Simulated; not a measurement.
Input:

Input:
```yaml
crystal:
  lattice:
    - [2.8684300776, 1.6560888775, 2.3547435819]
    - [-2.8684300776, 1.6560888775, 2.3547435819]
    - [0.0, -3.312177755, 2.3547435819]
  atoms:
    - { symbol: K, position: [0.9875574396, 0.9875574396, 0.9875574396] }
    - { symbol: Nb, position: [0.5009019354, 0.5009019354, 0.5009019354] }
    - { symbol: O, position: [0.9645990177, 0.4702058036, 0.4702058036] }
    - { symbol: O, position: [0.4702058036, 0.9645990177, 0.4702058036] }
    - { symbol: O, position: [0.4702058036, 0.4702058036, 0.9645990177] }
kpoints:
  mp_grid: { grid: [7, 7, 7] }
basis: { xc_grid: 2 }
hamiltonian:
  xc: pbe
  pseudopotentials: { kind: paw }
scf:
  occupations: { method: fixed }
checkpoint: { read: static.run }
output: { bader: true, populations: true }
```

Output (shortened):

```
Pseudopotentials: kind: paw
Pseudopotential: K, paw, valence charge 9
Pseudopotential: Nb, paw, valence charge 13
Pseudopotential: O, paw, valence charge 6
Functional definition: PBE
Crystal: 5 atoms, lattice volume = 67.115 Å³
Basis set: ecut = 420 eV, 1345 PW (Γ), exchange–correlation on 60×60×60 points (8 copies of the dense FFT grid, shifted against one another)
Bands: 25, of which v1, the nominal top of the filled ones, is band 20 counted from 1 (19 counted from 0)
Symmetry: 6 space group operations
Space group: R3m (ITA 160), of the structure as read, at distance tolerance 4.1e-5 Å
k-points: 44 of 343 (time reversal used)
Initial density: read from a saved state, or passed on in memory by an earlier SCF of this step, an earlier step, the calling program or the single point that …
Stability of the state it starts from, as read at its close in the unpolarized treatment …
Initial wavefunctions: pseudopotential atomic-orbital guess
Eigensolver: davidson
Functional: x = pbe(κ = 0.804, μ = 0.2195149727645171), c = pbe(β = 0.06672455060314922)
iter 1 solved again at ethr=2.03e-8 eV; its pass at ethr=3.10e-3 eV (dr2=8.11e-6 eV) is discarded
SCF iter   1: F=—  HF=-7797.597178 eV  |F-HF|=—  |Δ(HF+E_count)|=         —  Δρ=4.19e-7  dr2=5.93e-11  ethr=2.03e-8  ⟨swp⟩=3.1  Hψ=7387  notcnv=0  defer=130
all-band conjugate gradients solve this SCF's bands
preconditioner: auto → Resta (q_TF=auto, 2.503 Å⁻¹)
SCF iter   2: F=-7797.597178 eV  HF=-7797.597178 eV  |F-HF|=3.64e-12  |Δ(HF+E_count)|=   2.21e-9  Δρ=2.00e-7  dr2=1.35e-11  ethr=1.00e-12  ⟨swp⟩=9.7  Hψ=5082  notcnv=0
SCF 1 converged in 2 iterations: F = -7797.597178 eV  dr2 = 1.35e-11
SCF converged after 2 iterations
Free energy (F): -7797.597178 eV
Harris-Foulkes:  -7797.597178 eV  (|F-HF|=3.64e-12)
Internal energy: -7797.597178 eV  (E = F + TS)
E sigma→0 (E₀):  -7797.597178 eV
Fermi energy:    7.643050 eV
--- Per-component energies (eV) ---
  E_band       = -244.957222
  E_kinetic    = 1173.402507
  E_local      = -2461.353925  (includes V_loc(G=0)·N_el)
  E_nonlocal   = 270.905545
  E_hartree    = 837.357574
  E_xc         = -533.223724
  E_vxc        = -661.663036  (∫ρ·V_xc dr)
  E_paw        = -4327.381271  (= ΣΔE_a)
  E_vpaw       = -240.970867  (= ΣTr[D̂ρ^β])
  E_aug_tail   = 0.007354  (compensation charges beyond the density's cutoff)
  E_ewald      = -2757.311237
  E_smearing   =  0.000000  (= −TS)
  E_closure    =  0.000000  (closes the sum)
  Σ components = -7797.597178   (vs F -7797.597178, Δ=0.00e0)
  [band-id]    e_kinetic+e_local+e_nonlocal+2·e_hartree+e_vxc+e_vpaw+e_augmentation_tail = -244.957274   (vs E_band -244.957222, Δ=-5.23e-5)
--- Band table (eV; the first three rows and the last of 44) ---
  k-point 0: bands = ["-46.9654", "-23.1096", "-23.1096", "-23.0606", "-19.6328", "-9.2163", "-8.7537", "-8.7537", "-3.1647", "-3.1624", "-3.1624", "5.5774", "5.6042", "5.6042", "6.2731", "6.2731", "6.4013", "6.6883", "6.6883", "6.7405", "10.1913", "10.1913", "10.4368", "13.4019", "13.4019"]
  k-point 1: bands = ["-46.9651", "-23.1253", "-23.1089", "-23.0652", "-19.6288", "-9.1751", "-8.7501", "-8.6585", "-3.1589", "-3.1571", "-3.1420", "5.0303", "5.5265", "5.5275", "6.0559", "6.1053", "6.3148", "6.5840", "6.7131", "6.7721", "10.2173", "10.5726", "10.5761", "13.4031", "14.0106"]
  k-point 2: bands = ["-46.9644", "-23.1668", "-23.1073", "-23.0686", "-19.6198", "-9.1500", "-8.7418", "-8.3554", "-3.1457", "-3.1453", "-3.0956", "3.8985", "5.2971", "5.3284", "5.8594", "5.8928", "6.1851", "6.4215", "6.4479", "6.7482", "10.3004", "11.2081", "11.4030", "13.3982", "14.7810"]
  k-point 43: bands = ["-46.9608", "-23.2040", "-23.2038", "-23.1546", "-19.5928", "-8.0853", "-8.0364", "-8.0269", "-3.3431", "-3.3427", "-3.3056", "2.9529", "2.9936", "3.5877", "4.0456", "4.1062", "4.2819", "7.5721", "7.5835", "7.6176", "12.6006", "12.9150", "12.9360", "16.3374", "16.4432"]
  band table: 25 of 25 bands, residual norms ≤ 1.0e-3 eV
--- Löwdin populations: 5 sites ---
  site symbol       q [e]
     0      K      8.1950
     1     Nb     11.5367
     2      O      6.6885
     3      O      6.6885
     4      O      6.6885
  spilling = 0.005072 (of n_electrons = 40.000000)
--- Bader charges: 5 sites ---
  site symbol  charge [e]  shift [e]
     0      K      0.8287     0.0000
     1     Nb      2.7038     0.0049
     2      O     -1.1775     0.0016
     3      O     -1.1775     0.0016
     4      O     -1.1775     0.0016
  shift: an alarm, by how much a part of what the PAW files miss would move the charge. Where it is large, compare
  with a run on PAW files of another source; a small one proves nothing
  estimated error of the sums over rays = 3.0e-4 e
```

Cost: about 40 core-seconds (a rough figure) on shared cores.

This is a known low-temperature phase of the composition, computed here at zero pressure and temperature. The cell was relaxed with PBE under the symmetry of its start; of distortions, only those at the zone centre were tested. No spin polarisation was allowed. Spin–orbit coupling is left out wherever it is not named.

Potentials: the later of the program's two PAW sets.

The program is a plane-wave DFT code.
